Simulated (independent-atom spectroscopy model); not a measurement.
Angle-resolved photoemission from 0.7 nm ZnSe on Si

Simulated: angle-resolved photoelectron peak ratio of a uniform film on a substrate, with effective attenuation lengths from TPP-2M inelastic mean free paths (nominal band gaps) corrected for elastic scattering by the single-scattering albedo, Dirac-Hartree-Slater cross sections, magic-angle geometry in the dipole approximation. Angles are from the surface normal. Film ZnSe (4.88 g/cm³) on Si (2.33 g/cm³), photon energy 1253.6 eV, peaks Zn 2p3/2 (film) and Si 2s (substrate).

Attenuation lengths: 0.574 nm for the film peak in the film, 1.81 nm for the substrate peak in the film and 2.33 nm in the substrate.

The ratio is R = R∞·[1 − exp(−d/(L_f cos θ))]/exp(−d/(L_s cos θ)), with L_f and L_s the first two lengths and R∞ = 2.104 the ratio of the bulk signals, which holds the third.

```csv
emission angle (°),film/substrate ratio
0,2.18
10,2.21
20,2.31
30,2.48
40,2.78
45,2.99
50,3.27
55,3.64
```
